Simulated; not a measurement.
Input:

SnPd3:
```xyz
4
Lattice="4.0393 0.0000 0.0000 0.0000 4.0393 0.0000 0.0000 0.0000 4.0393" Properties=species:S:1:pos:R:3 pbc="T T T"
Sn     0.0000     0.0000     0.0000
Pd     0.0000     2.0197     2.0197
Pd     2.0197     0.0000     2.0197
Pd     2.0197     2.0197     0.0000
```

This is the PBE-relaxed structure.

Question: All from PBE (plane waves, PAW), unless another level is named. Estimate the formation energy from the elements (no fitted shifts).

Answer: -0.50 eV/atom.

Question: Predict the density of states at the Fermi level.

Answer: 0.13 states/eV per atom (mean over ±0.08 eV).

Space group Pm-3m (Cu3Au type). The first step of the workflow began from a Materials Project structure, measured or hypothetical; the Crystallography Open Database files this formula in space group No. 221, but the cells were not matched. Whether it is the stable phase at ambient conditions was not checked. The PBE relaxation kept the symmetry of its start; whether a distortion lowers the energy is not shown. No spin polarisation was allowed. The references are the lowest solids computed at this level, not always the standard phases. Scalar-relativistic: spin–orbit coupling is off unless named, which matters more the heavier the elements.

Potentials: the later of the program's two PAW sets.
